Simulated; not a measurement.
Starting cell, Zr (space group P6/mmm):

```yaml
crystal:
  lattice:
    - [4.92392, 0.00000, 0.00000]
    - [-2.46196, 4.26424, 0.00000]
    - [0.00000, 0.00000, 6.16232]
  atoms:
    - { symbol: Zr, position: [0.00000, 0.00000, 0.25000] }
    - { symbol: Zr, position: [0.00000, 0.00000, 0.75000] }
    - { symbol: Zr, position: [0.33333, 0.66667, 0.00000] }
    - { symbol: Zr, position: [0.33333, 0.66667, 0.50000] }
    - { symbol: Zr, position: [0.66667, 0.33333, 0.00000] }
    - { symbol: Zr, position: [0.66667, 0.33333, 0.50000] }
```

A phonon eigenvector at A = (0.0, 0.0, 0.5) is frozen into this cell: atom i moves by Q times the vector below, so Q is the largest atomic displacement, in Å. The mode's harmonic wavenumber is 197 cm⁻¹ at this level. The cell is held. (q is in reciprocal vectors of the primitive cell; the cell shown is doubled to hold the pattern.)

```json
[
 {"atom": "Zr3", "x": "0.000", "y": "0.000", "z": "-1.000"},
 {"atom": "Zr4", "x": "0.000", "y": "0.000", "z": "1.000"},
 {"atom": "Zr5", "x": "0.000", "y": "0.000", "z": "1.000"},
 {"atom": "Zr6", "x": "0.000", "y": "0.000", "z": "-1.000"}
]
```

Atoms not listed stay in place.

Calculation: LDA (plane waves to 420 eV, PAW, scalar-relativistic). k mesh 11×11×8 (Γ-centred), Fermi-Dirac smearing 0.05 eV. With partly filled bands, energies and forces of such displacements shift with the k mesh and the smearing. The relaxation of Zr began in Ibam and ended in this group. This is the structure of ω-Zr, the phase that forms under pressure; at ambient conditions Zr is hexagonal close-packed. Zr is run without spin polarisation. Zr was relaxed with its symmetry unable to fall.

At one point of the scan the forces (eV/Å) are:

```
atom     Fx     Fy      Fz
----  -----  -----  ------
Zr1   0.000  0.000   0.000
Zr2   0.000  0.000   0.000
Zr3   0.000  0.000  -1.027
Zr4   0.000  0.000   1.027
Zr5   0.000  0.000   1.027
Zr6   0.000  0.000  -1.027
```

### Question
Which point is it?
A) Q = -0.083 Å
B) Q = -0.100 Å
C) Q = -0.033 Å
D) Q = -0.067 Å

### Answer
A, Q = -0.083 Å

(For displaced atoms, the force is minus the slope of the energy, and its curvature is a force constant, which sets phonon frequencies.)
